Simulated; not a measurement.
With PBE (plane waves, PAW), Li in the 9R (Sm type) structure (R-3m) relaxes to a = 3.057 Å, c = 22.506 Å. Li on 6c has 12 nearest neighbours from 3.06 Å (anticuboctahedral); Li on 3a has 12 nearest neighbours from 3.06 Å (cuboctahedral).

Electronic character: metallic (no gap).

The workflow started from a Materials Project entry (that database holds measured and hypothetical structures alike); the Crystallography Open Database files this formula in space group No. 166, but the cells were not matched. It is not the phase usual at ambient conditions (space group No. 229). The PBE relaxation kept the symmetry of its start; its stability against distortions is not shown here. Axis ratios of metals converge slowly with the k-mesh, so a and c are less sure than the volume.

Potentials: the later of the program's two PAW sets.
